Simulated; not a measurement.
A run. Input:

Input:
```yaml
crystal:
  lattice:
    - [3.9766997955, 0.0, 0.0]
    - [0.0, 4.0234193853, 0.0]
    - [0.0, 0.0, 4.1124428692]
  atoms:
    - { symbol: Ba, position: [0.5, 0.5, 0.5] }
    - { symbol: Ti, position: [0.0, 0.0, 0.0] }
    - { symbol: N, position: [0.5, 0.0, 0.0] }
    - { symbol: F, position: [0.0, 0.0, 0.5] }
    - { symbol: O, position: [0.0, 0.5, 0.0] }
kpoints:
  mp_grid: { grid: [7, 7, 7] }
hamiltonian:
  xc: pbesol
  pseudopotentials: { paw: { folder: ./paw }, kind: paw }
scf:
  occupations: { method: fixed }
phonons:
  method: dfpt
  response_accuracy: low
  eigenvectors: true
  rigid_motions: translations
```

Output (shortened):

```
Pseudopotential: Ba, paw, valence charge 10
Pseudopotential: Ti, paw, valence charge 12
Pseudopotential: N, paw, valence charge 5
Pseudopotential: F, paw, valence charge 7
Pseudopotential: O, paw, valence charge 6
Functional definition: PBEsol
Crystal: 5 atoms, lattice volume = 65.799 Å³
Basis set: ecut = 420 eV, 1297 PW (Γ), exchange–correlation on 54×54×60 points (8 copies of the dense FFT grid, shifted against one another)
Bands: 25, of which v1, the nominal top of the filled ones, is band 20 counted from 1 (19 counted from 0)
Symmetry: 8 space group operations
k-points: 64 of 343
SCF iter   1: F=—  HF=-10093.472310 eV  |F-HF|=—  |Δ(HF+E_count)|=         —  Δρ=2.67e-1  dr2=5.23e1  ethr=3.10e-3  ⟨swp⟩=4.8  Hψ=6180  notcnv=0  defer=144
preconditioner: auto → Resta (q_TF=auto, 2.511 Å⁻¹)
SCF iter   2: F=—  HF=-10085.377275 eV  |F-HF|=—  |Δ(HF+E_count)|=    8.10e0  Δρ=1.38e-1  dr2=6.39e0  ethr=3.10e-3  ⟨swp⟩=3.6  Hψ=4918  notcnv=0  defer=106
SCF iter   3: F=—  HF=-10083.871088 eV  |F-HF|=—  |Δ(HF+E_count)|=    1.51e0  Δρ=4.47e-2  dr2=1.08e0  ethr=3.10e-3  ⟨swp⟩=2.1  Hψ=3331  notcnv=0  defer=98
SCF iter   4: F=—  HF=-10083.590089 eV  |F-HF|=—  |Δ(HF+E_count)|=   2.81e-1  Δρ=1.91e-2  dr2=3.31e-1  ethr=2.71e-3  ⟨swp⟩=2.0  Hψ=3297  notcnv=0  defer=95
SCF iter   5: F=—  HF=-10083.504156 eV  |F-HF|=—  |Δ(HF+E_count)|=   8.59e-2  Δρ=7.96e-3  dr2=4.98e-2  ethr=8.28e-4  ⟨swp⟩=2.0  Hψ=2257  notcnv=0  defer=178
SCF iter   6: F=—  HF=-10083.495075 eV  |F-HF|=—  |Δ(HF+E_count)|=   9.08e-3  Δρ=6.08e-3  dr2=2.70e-2  ethr=1.24e-4  ⟨swp⟩=2.2  Hψ=3082  notcnv=0  defer=190
SCF iter   7: F=—  HF=-10083.491367 eV  |F-HF|=—  |Δ(HF+E_count)|=   3.71e-3  Δρ=2.46e-3  dr2=5.25e-3  ethr=6.76e-5  ⟨swp⟩=2.0  Hψ=2168  notcnv=0  defer=187
SCF iter   8: F=—  HF=-10083.490423 eV  |F-HF|=—  |Δ(HF+E_count)|=   9.45e-4  Δρ=1.34e-3  dr2=1.16e-3  ethr=1.31e-5  ⟨swp⟩=2.8  Hψ=2632  notcnv=0  defer=191
SCF iter  14: F=-10083.490259 eV  HF=-10083.490259 eV  |F-HF|=3.64e-12  |Δ(HF+E_count)|=  2.18e-11  Δρ=3.45e-7  dr2=7.12e-11  ethr=1.00e-12  ⟨swp⟩=11.7  Hψ=10956  notcnv=0
SCF 1 converged in 14 iterations: F = -10083.490259 eV  dr2 = 7.12e-11
DFPT response loops at Γ: preconditioner auto → Resta (q_TF=auto, 2.511 Å⁻¹)  ε∞=24.4 (no band partly filled) …
SCF converged after 14 iterations
Free energy (F): -10083.490259 eV
Harris-Foulkes:  -10083.490259 eV  (|F-HF|=3.64e-12)
Internal energy: -10083.490259 eV  (E = F + TS)
E sigma→0 (E₀):  -10083.490259 eV
Fermi energy:    11.730931 eV
--- Per-component energies (eV) ---
  E_band       = -161.855547
  E_kinetic    = 932.927853
  E_local      = -2295.935467  (includes V_loc(G=0)·N_el)
  E_nonlocal   = 329.977985
  E_hartree    = 879.774675
  E_xc         = -519.578358
  E_vxc        = -539.928242  (∫ρ·V_xc dr)
  E_paw        = -6603.183119  (= ΣΔE_a)
  E_vpaw       = -348.449321  (= ΣTr[D̂ρ^β])
  E_aug_tail   = 0.002171  (compensation charges beyond the density's cutoff)
  E_ewald      = -2807.872652
  E_core_change = 0.396651  (= ΣΔE_core)
  E_smearing   =  0.000000  (= −TS)
  E_closure    = 0.000000  (closes the sum)
  Σ components = -10083.490259   (vs F -10083.490259, Δ=0.00e0)
  [band-id]    e_kinetic+e_local+e_nonlocal+2·e_hartree+e_vxc+e_vpaw+e_augmentation_tail = -161.855669   (vs E_band -161.855547, Δ=-1.22e-4)
--- Band table (eV; the first three rows and the last of 64) ---
  k-point 0: bands = ["-45.7206", "-22.4225", "-22.1109", "-21.7580", "-15.1066", "-13.7195", "-6.1908", "-0.8864", "-0.2365", "-0.1857", "0.0139", "4.2675", "4.9923", "5.0804", "8.3897", "8.8542", "8.9123", "11.1947", "11.7122", "11.7309", "11.8320", …
  k-point 1: bands = ["-45.7204", "-22.4440", "-22.1106", "-21.7576", "-15.0777", "-13.6683", "-6.2382", "-1.1660", "-0.2166", "-0.1678", "0.3840", "4.0254", "4.9649", "5.0497", "8.2933", "8.6784", "8.6814", "10.7913", "11.4810", "11.6905", "12.0930", …
  k-point 2: bands = ["-45.7198", "-22.4917", "-22.1098", "-21.7568", "-15.0152", "-13.5491", "-6.3464", "-1.5123", "-0.1713", "-0.1268", "0.9432", "3.5180", "4.9052", "4.9837", "8.0886", "8.2274", "8.3255", "10.1171", "11.1954", "11.6566", "12.4201", …
  k-point 63: bands = ["-45.7181", "-22.5225", "-22.1547", "-21.7839", "-14.6654", "-13.6675", "-5.7463", "-1.0395", "-0.9678", "-0.5432", "0.1679", "3.0274", "4.9701", "5.1412", "6.2636", "7.9962", "8.1073", "8.5680", "10.2282", "11.5930", "13.8294", …
--- Phonons (Γ-DFPT): 15 representative perturbations + reference, on 64 of 343 k-points (Σ response iterations 45) ---
  ASR residual: 1.697e-3 → 0.000e0 eV/Å²; symmetrization residual: 3.641e-5 eV/Å²
  ASR residual per site (eV/Å²): 6.29e-5 1.70e-3 2.82e-4 1.29e-3 1.54e-4
  Γ frequencies (cm⁻¹): -453.21 -291.53 -286.22 0.00 0.00 0.00 77.08 162.58 164.24 221.72 223.93 255.55 431.18 434.56 459.86
  non-analytic LO–TO correction: not included (Born effective charges unavailable; polar crystals: no LO–TO splitting at Γ)
```

Cost: roughly 80 core-seconds on shared cores.

Space group Pmmm. The start of the workflow was typed in or built on a structure type; neither database checked (COD, Materials Project) lists it. Its standing as an ambient phase is unchecked. The PBEsol relaxation kept the symmetry of its start. At this level the phase is dynamically unstable (imaginary phonons). The run is not spin-polarised. Scalar-relativistic: spin–orbit coupling is off unless named, which matters more the heavier the elements.

Potentials: the earlier of the program's two PAW sets. The files were generated under PBE; for other functionals the program regenerates the frozen cores, and for LDA and PBEsol the local potential too.

The program is a plane-wave DFT code.
